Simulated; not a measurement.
ZrO2 with Ti replacing Zr — gradients around a point defect

Defect: Ti replacing Zr, neutral cell, 24 atoms; a supercell of ZrO2 (fluorite type, Fm-3m) built from an entry of the Crystallography Open Database (COD) (the entry's cell lengths or inner coordinates differ somewhat from later room-temperature determinations), with all atoms left at the host's positions.

Space group Fm-3m (No. 225); a = 10.1400 Å.

| site | Wyckoff | site symmetry | x | y | z |
| --- | --- | --- | --- | --- | --- |
| Ti | 4a | m-3m | 0.0000 | 0.0000 | 0.0000 |
| Zr2 | 24d | m.mm | 0.2500 | 0.2500 | 0.0000 |
| Zr8 | 4b | m-3m | 0.5000 | 0.5000 | 0.5000 |
| O9 | 32f | .3m | 0.1250 | 0.1250 | 0.1250 |
| O12 | 32f | .3m | 0.6250 | 0.3750 | 0.3750 |

One atom of each set is listed; the run and its k-mesh use a cell of 24 atoms with edges of 7.17, 7.17, 7.17 Å.

Method: Kohn–Sham DFT, PBE, plane waves and PAW, scalar-relativistic, 420 eV cutoff, Γ-centred 3×3×3 k-points, Fermi–Dirac smearing 0.01 eV.

C_Q = eQV_zz/h, which is 24.18 MHz for Q = 1 b and V_zz = 10²¹ V/m²; η = (V_xx − V_yy)/V_zz.


Q: List the sites by distance from the defect with their parameters.

A: The run is not spin-polarised.

```json
{"site": "Ti", "atoms alike": "1", "distance (Å)": "0.00", "V_zz (10²¹ V/m²)": "0.00", "η": "–", "C_Q (MHz)": "0"}
{"site": "O9", "atoms alike": "8", "distance (Å)": "2.20", "V_zz (10²¹ V/m²)": "2.35", "η": "0.00", "C_Q (MHz)": "-1.45"}
{"site": "Zr2", "atoms alike": "6", "distance (Å)": "3.59", "V_zz (10²¹ V/m²)": "-0.39", "η": "0.49", "C_Q (MHz)": "1.66"}
{"site": "O12", "atoms alike": "8", "distance (Å)": "4.20", "V_zz (10²¹ V/m²)": "0.28", "η": "0.00", "C_Q (MHz)": "-0.173"}
{"site": "Zr8", "atoms alike": "1", "distance (Å)": "5.07", "V_zz (10²¹ V/m²)": "0.00", "η": "–", "C_Q (MHz)": "0"}
```

In the pure host every site is cubic and has no gradient, so all of these come from the defect and its images.

The impurity has 8 O at 2.20 Å.

The defect repeats with the cell of 24 atoms, so it feels its images. Zr2, O12 and Zr8 lie about as near to a second image as to the first, so V_zz and η there (zeros too) aren't those beside a lone defect. This high-symmetry form of ZrO2 is unstable when cold, to shifts of the oxygen columns, towards the tetragonal form. The symmetry of the cell holds that distortion back, wholly or in part, and it would change the field gradients, the more the larger the distortion. Without spin–orbit coupling (the program notes it for Zr) the gradients can shift by some per cent, and by up to a factor of two, as the program warns. The neighbours have not yet relaxed around the defect (largest force 0.90 eV/Å), and relaxing can change the values around it severalfold.

Run time: a run of the calculation behind this (24 atoms in its input) took 18 s (wall time) on one thread of Arm Neoverse V2. Launch command: `dft run input.yaml --threads 1 --pin off --max-ram 2560MiB --backend cpu --events-out ev --progress --plain --runs-dir out`. The machine was shared with other jobs. The program was a development build.
